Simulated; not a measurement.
In HSE06 (plane waves, PAW), ZnCu₂GeS₄ in the tetragonal phase (I-4; Pearson symbol tI16) relaxes to a = 5.356 Å, c = 10.559 Å. Cu on 2a has 4 nearest neighbours from 2.34 Å (tetrahedral); Cu on 2c has 4 nearest neighbours from 2.31 Å (tetrahedral); Zn has 4 nearest neighbours from 2.34 Å (tetrahedral); Ge has 4 nearest neighbours from 2.24 Å (tetrahedral).

The Kohn–Sham gap is 2.00 eV (direct). The valence maximum lies at Γ and the conduction minimum at Γ. Gap from HSE06 with spin–orbit coupling: 2.00 eV (at the special points and the edges found without it).

An equation-of-state fit gives a bulk modulus of 75.6 GPa. Bader charges are Cu +0.50 to +0.51, Zn +0.97, Ge +1.45, S -0.86 e.

Symmetry was held in the HSE06 relaxation. No spin polarisation was allowed. The hybrid was solved on a coarse mesh, the path and, where they were found, the r²SCAN edge points; its band edges are the extreme levels among these. Spin–orbit coupling is left out wherever it is not named.

Potentials: the later of the program's two PAW sets.
